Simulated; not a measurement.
The relaxed structure here is a generated cell of TiSi2: the first start was made by placing the elements on the sites of a structure type, and the end was not matched to a known phase here, so it may be hypothetical. Known forms of TiSi2 include space group No. 63, 70.

The end point of a relaxation of TiSi2. Space group P4/mmm (No. 123). These are r2SCAN (plane waves to 500 eV, PAW, scalar-relativistic) values and carry that method's errors.

```cif
data_Si2Ti
_chemical_formula_sum 'Ti1 Si2'
_space_group_name_H-M_alt 'P 1'
_space_group_IT_number 1
_cell_length_a 2.75672
_cell_length_b 2.75672
_cell_length_c 5.96599
_cell_angle_alpha 90.000
_cell_angle_beta 90.000
_cell_angle_gamma 90.000
loop_
_space_group_symop_operation_xyz
  'x, y, z'
loop_
_atom_site_label
_atom_site_type_symbol
_atom_site_fract_x
_atom_site_fract_y
_atom_site_fract_z
_atom_site_occupancy
Ti1 Ti 0.50000 0.50000 0.00000 1
Si1 Si 0.00000 0.00000 0.30325 1
Si2 Si 0.00000 0.00000 0.69675 1
```

| Quantity | Result |
|---|---|
| Volume per atom | 15.11 Å³ |
| Band gap | zero (metallic) |
| Density of states at the Fermi level | about 0.21 states/eV/atom (0.05 eV Fermi–Dirac broadening, 17×17×8 k-mesh) |
| Shortest distances | Si–Si 2.35 Å; Si–Ti 2.66 Å; Ti–Ti 2.76 Å |
| k-mesh | 17×17×8 |

No spin polarisation in the result.

The run could not lose the symmetry of its start: the end is stationary, and may be a saddle point rather than a minimum.

It was reached from a disturbed copy of a P-3m1 (No. 164) cell, against which it lies -0.28 eV/atom.
